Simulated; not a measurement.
**How far is this Cs4H from the hull?**

All numbers below come from an electronic-structure code, DFT PBE, scalar-relativistic, plane waves, PAW. Settings: cutoff 420 eV, Γ-centred meshes spaced at most about 0.3 Å⁻¹, and about 0.25 Å⁻¹ or finer for metals (2π included), Gaussian smearing. No spin polarisation.

Formation energies are uncorrected and refer to the elements' standard structures at the same level (H₂ as a molecule).

These are static total energies at zero pressure. With hydrogen, zero-point motion can shift formation energies by some tens of meV/atom.

The competitors are the elements and 1 reference phase of this chemical system (from databases or known types: CsH), relaxed at the same level; other known phases may be missing.

The candidate was reached from: random cell.

```
Cs H
1.0
     7.24221    0.00000    0.00000
     0.00000    7.24221    0.00000
     0.00000    0.00000    7.24221
Cs H
4 1
Direct
  0.00000 0.50000 0.50000
  0.50000 0.00000 0.50000
  0.50000 0.50000 0.00000
  0.00000 0.00000 0.00000
  0.50000 0.50000 0.50000
```

Task: Into what would it decompose?

Result: Its formation energy is 0.047 eV/atom. The lowest competing mixture at this composition is this:

| phase | space group | source | share of atoms | ΔE_f (eV/atom) |
| --- | --- | --- | --- | --- |
| Cs | - | element | 0.6000 | -0.0025 |
| CsH | Fm-3m (No. 225) | textbook type | 0.4000 | -0.161 |

The lowest database cell of Cs (-0.0025) lies slightly below the reference, hence the non-zero entry.

The mixture lies at -0.066 eV/atom, and the candidate lies 113 meV/atom above it (112 meV/atom from unrounded values). The candidate matches no cell in the subsets of the Crystallography Open Database and the Materials Project at hand. It is metastable at best. Whether it is a true minimum wasn't tested by phonons.
